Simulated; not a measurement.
Relaxed-ion elastic tensor of Be₂C (fluorite or antifluorite type, Fm-3m) in GPa (Voigt order), DFT-PBEsol with PAW potentials; density 2.49 g/cm³, 6.67 Å³ per atom.

|  | 1 | 2 | 3 | 4 | 5 | 6 |
|---|---|---|---|---|---|---|
| 1 | 581 | 18.5 | 18.5 | 0.0 | 0.0 | 0.0 |
| 2 | 18.5 | 581 | 18.5 | 0.0 | 0.0 | 0.0 |
| 3 | 18.5 | 18.5 | 581 | 0.0 | 0.0 | 0.0 |
| 4 | 0.0 | 0.0 | 0.0 | 212 | 0.0 | 0.0 |
| 5 | 0.0 | 0.0 | 0.0 | 0.0 | 212 | 0.0 |
| 6 | 0.0 | 0.0 | 0.0 | 0.0 | 0.0 | 212 |

Q: Is the crystal mechanically stable?

A: Yes: the smallest eigenvalue of C is 212 GPa.

Q: Work out the Voigt, Reuss and Hill averages.

A: K_V = 206, K_R = 206, K_H = 206; G_V = 240, G_R = 235, G_H = 237 GPa.

Q: Give Young's modulus, Poisson's ratio, Pugh's ratio and the universal anisotropy index.

A: E = 9KG/(3K + G) = 514 GPa; ν = 0.08; K/G = 0.87 (brittle by the Pugh limit of 1.75); A_U = 5G_V/G_R + K_V/K_R − 6 = 0.10.

Q: Estimate the sound speeds and the Debye temperature.

A: v_l = √((K + 4G/3)/ρ) = 14500 m/s, v_t = √(G/ρ) = 9760 m/s, mean 10700 m/s; Θ = (h/k)(3n/4πV)^(1/3) v_m = 1680 K.

Q: Give the Zener ratio and Young's modulus along [100], [110] and [111].

A: A = 2C44/(C11 − C12) = 0.75; 1/E = S11 − 2(S11 − S12 − S44/2)Γ with Γ = 0, 1/4, 1/3 gives 580, 496, 473 GPa.

Q: Solve the Christoffel equation for the three sound speeds along [100], [110], [111].

A: Eigenvalues of C_ijkl n_j n_l equal ρv². In km/s, slowest first: [100] 9.22, 9.22, 15.27; [110] 9.22, 10.62, 14.33; [111] 10.18, 10.18, 14.00.

The PBEsol relaxation kept the symmetry of its start.

Potentials: the earlier of the program's two PAW sets. The files were generated under PBE; for other functionals the program regenerates the frozen cores, and for LDA and PBEsol the local potential too.
